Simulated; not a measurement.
# Which starts lead to the lowest Si₃B₅ cell?

Method: DFT PBE, scalar-relativistic, plane waves, PAW. Each cell gets a short relaxation within its symmetry: 420 eV, a coarse mesh through Γ, smearing of 0.2 eV, at most 16 steps to 0.08 eV/Å and 0.8 GPa. No spin polarisation. Energies are free energies per atom, good to about 0.1 eV/atom between metallic cells, end volumes are rough, and groups of ends are read at 0.1 Å.

The candidates are structure types from databases with the species swapped, cells proposed by chemical analogy and random cells on Wyckoff sites, with guessed sizes.

```tsv
#	made from	sites	V start (Å³/atom)
1	V3Rh5 cell (Amm2)	Si 2a, 2b, 2b; B 2a, 4e, 4d	10.5
2	random sites (I4/mmm)	Si 2b, 4d; B 8j, 2a	12.1
3	random sites (P-1)	Si 1g, 2i; B 1h, 1c, 1a, 1e, 1d	12.3
4	random sites (R3m)	Si 9b; B 3a, 9b, 3a	10.1
5	Fe5Co3 cell (Im-3m)	Si 6b; B 2a, 8c	10.2
6	random sites (I4/mmm)	Si 2a, 4e; B 8j, 2b	10.8
7	random sites (P-6m2)	Si 2g, 1e; B 3j, 2g	12.7
8	Ce3Pd5 cell (P-62m)	Si 3g; B 3f, 2c	10.9
9	random sites (P4mm)	Si 2c, 1a; B 4d, 1b	10.5
10	Al3Ni5 cell (Cmmm)	Si 2b, 4j; B 2a, 4e, 4h	9.8
11	random sites (I4/mmm)	Si 4d, 2b; B 8g, 2a	10.4
12	random sites (Pm-3m)	Si 3c; B 3d, 1b, 1a	10.6
13	random sites (F-43m)	Si 4a, 4d, 4c; B 16e, 4b	13.0
14	random sites (Immm)	Si 4e, 2a; B 4j, 4g, 2b	12.2
15	random sites (Cmmm)	Si 2c, 4k; B 4j, 2d, 4i	11.0
16	Ti3Al5 cell (P4/mmm)	Si 1b, 1c, 1d; B 4i, 1a	11.0
17	proposed by analogy (P-43m)	Si 3c; B 1a, 4e	10.0
18	proposed by analogy (P-4m2)	Si 1a, 2g; B 2f, 2g, 1d	10.0
19	random sites (R-3m)	Si 6c, 3a; B 9e, 6c	10.3
20	random sites (Immm)	Si 4g, 2c; B 2b, 2a, 4h, 2d	10.3
21	random sites (P-6m2)	Si 3k; B 3j, 1b, 1c	13.0
22	random sites (P4/mmm)	Si 2f, 1c; B 4o, 1b	12.0
23	proposed by analogy (R3m)	Si 3a, 3a, 3a; B 3a, 3a, 3a, 3a, 3a	10.0
24	Ti3Pd5 cell (P4/mmm)	Si 2h, 1b; B 2g, 1a, 2h	10.9
25	random sites (P-62m)	Si 3f; B 4h, 1b	12.3
26	proposed by analogy (P6_3/mcm)	Si 6g; B 4d, 6g	10.0
27	random sites (P6/mmm)	Si 3f; B 3g, 2d	10.2
```

Question: Rank the ends, and say which starts fall together.

Answer: The lowest end has space group R3m (No. 160) and 10.8 Å³/atom; only candidate 23 reaches it. The lowest start before relaxing, candidate 12, ends 0.29 eV/atom higher, so unrelaxed energies would have misled. 3 other ends lie within 0.1 eV/atom of it, so the top isn't resolved yet.

| # | E start (eV/atom) | E end (eV/atom) | end group | V end (Å³/atom) | finished | same end as |
| --- | --- | --- | --- | --- | --- | --- |
| 23 | 1.38 | 0.00 | R3m | 10.8 | yes | - |
| 17 | 0.37 | 0.01 | P-43m | 11.6 | yes | - |
| 18 | 1.37 | 0.06 | P-4m2 | 11.5 | yes | - |
| 8 | 0.61 | 0.06 | P-62m | 8.9 | yes | - |
| 9 | 1.43 | 0.14 | P4mm | 10.3 | stopped early | - |
| 1 | 1.00 | 0.23 | Amm2 | 9.6 | stopped early | - |
| 20 | 4.89 | 0.26 | I4/mmm | 9.3 | stopped early | - |
| 12 | 0.36 | 0.29 | Pm-3m | 9.4 | yes | - |
| 27 | 2.39 | 0.31 | P6/mmm | 15.1 | yes | - |
| 21 | 3.42 | 0.33 | P-6m2 | 10.5 | stopped early | - |
| 4 | 1.28 | 0.33 | R3m | 13.8 | yes | - |
| 24 | 0.97 | 0.40 | P4/mmm | 10.2 | yes | - |
| 11 | 6.54 | 0.44 | I4/mmm | 10.8 | yes | - |
| 3 | 1.68 | 0.46 | C2/m | 9.5 | yes | - |
| 15 | 2.77 | 0.49 | Cmmm | 12.0 | stopped early | - |
| 26 | 0.92 | 0.50 | P6_3/mcm | 9.2 | yes | - |
| 10 | 0.86 | 0.50 | Cmmm | 10.6 | stopped early | - |
| 14 | 6.44 | 0.51 | Immm | 17.8 | yes | - |
| 6 | 3.41 | 0.56 | I4/mmm | 13.0 | yes | - |
| 22 | 2.59 | 0.71 | P4/mmm | 12.1 | yes | - |
| 25 | 3.26 | 0.74 | P6/mmm | 12.8 | yes | - |
| 19 | 3.36 | 0.76 | R-3m | 13.1 | stopped early | - |
| 16 | 1.06 | 0.84 | P4/mmm | 8.8 | yes | - |
| 7 | 5.65 | 0.89 | P-6m2 | 19.7 | yes | - |
| 2 | 1.09 | 0.92 | I4/mmm | 14.1 | yes | - |
| 5 | 0.99 | 0.94 | Im-3m | 9.1 | yes | - |
| 13 | 1.41 | 1.01 | F-43m | 16.2 | yes | - |

Energies count from the lowest end; groups are read at 0.1 Å. Cells stopped early, at the step cap or the time limit, are upper bounds. Ends are matched loosely, so a merged end can be a slightly distorted copy, and ends listed apart can be strained forms of one structure.

The runs shown took about 4.6 CPU minutes on AMD EPYC 9R45 96-Core Processor (Zen 5), a shared host. Some candidate types were left out of the draw beforehand, so a known form may be missing.
